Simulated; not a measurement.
CaO:
```
CaO
1.0
    0.00000     2.58965     2.58965
    2.58965     0.00000     2.58965
    2.58965     2.58965     0.00000
Ca O
1 1
Direct
  0.00000   0.00000   0.00000
  0.25000   0.25000   0.25000
```

Tensor components refer to the Cartesian frame of this cell.

Question: Give the high-frequency dielectric tensor and the Born effective charge tensors of the independent atoms from DFPT, PBEsol (plane waves, PAW).

Answer: 
ε∞:
```
3.34  0.00  0.00
0.00  3.34  0.00
0.00  0.00  3.34
```
Z* of atom 1 (Ca), rows: field, columns: displacement, in e:
```
2.09  0.00  0.00
0.00  2.09  0.00
0.00  0.00  2.09
```
Z* of atom 2 (O), rows: field, columns: displacement, in e:
```
-2.09   0.00   0.00
 0.00  -2.09   0.00
 0.00   0.00  -2.09
```

Space group F-43m (zinc blende). The start of the workflow was typed in or built on a structure type; neither database checked (COD, Materials Project) lists it. It is not the phase usual at ambient conditions (space group No. 225). The cell was relaxed with PBEsol under the symmetry of its start; its stability against distortions is not shown here.

Potentials: the earlier of the program's two PAW sets. The files were generated under PBE; for other functionals the program regenerates the frozen cores, and for LDA and PBEsol the local potential too.
